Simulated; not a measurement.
A trial cell of Ti2Al3Ni, before relaxation:

```cif
data_structure
_symmetry_space_group_name_H-M 'P4/mmm'
_symmetry_Int_Tables_number 123
_cell_length_a 2.7102
_cell_length_b 2.7102
_cell_length_c 11.6319
_cell_angle_alpha 90.000
_cell_angle_beta 90.000
_cell_angle_gamma 90.000
_cell_volume 85.44
loop_
_atom_site_label
_atom_site_type_symbol
_atom_site_symmetry_multiplicity
_atom_site_Wyckoff_symbol
_atom_site_fract_x
_atom_site_fract_y
_atom_site_fract_z
_atom_site_occupancy
Ti1 Ti 2 g 0.00000 0.00000 0.66667 1
Al1 Al 2 h 0.50000 0.50000 0.83333 1
Al2 Al 1 d 0.50000 0.50000 0.50000 1
Ni1 Ni 1 a 0.00000 0.00000 0.00000 1
```

All numbers below come from DFT PBE, scalar-relativistic, plane waves, PAW. Cutoff 420 eV, Gaussian smearing, Γ-centred meshes. Cell and atoms relax first on a coarse mesh and then on a finer one. In between, the cell is made exact in the group found at 0.06 Å. In metals the finer mesh still leaves noise of several meV/atom or more. The steps can't lower the symmetry of their start. Collinear spin, starting moments Ni 2.0 μB; they died out on the coarse mesh, so the last step has no spin.

A guess keeps its type if space group and coordination stay and the shape of the cell changes little (axis ratios within about 15 %, angles within 6°); the volume may change.

**Question.** Does this structure survive the relaxation?

**Answer.** It keeps its type. The symmetry stays P4/mmm (No. 123). The volume per atom grows by 4.1 %, from 14.2 to 14.8 Å³. The shortest distance goes from 2.71 Å (Al–Al, Ni–Ni and Ti–Ti) to 2.50 Å (Al–Ni). The ratio c/a of the conventional cell changes by a factor of 0.90. Counting neighbours within 15 % of an atom's shortest distance, the start has Al 12, Ni 12, Ti 12 and the end Al 12, Ni 12, Ti 12.

The last run used a 14×14×4 mesh (in the run's order of axes) for its 6-atom cell and Gaussian smearing of 0.10 eV. Trial moments died out on the coarse mesh, so the last step has no spin; another magnetic start might hold. A later test with randomly moved atoms came back to the same energy, though modes that don't fit the test's cell weren't probed.

Wall times with 6 atoms in the input, where recorded: PBE single point, 36 s; PBE cell relaxation (2 runs), 2.5 to 3.6 min each. They ran on one thread of Intel Xeon at 2.5 GHz (Skylake/Cascade Lake). Launch command: `dft run input.yaml --threads 1 --pin off --max-ram 2560MiB --backend cpu --events-out ev --progress --plain --runs-dir out`. This isn't a like-for-like benchmark. The hosts were shared with other jobs. The program was a development build.
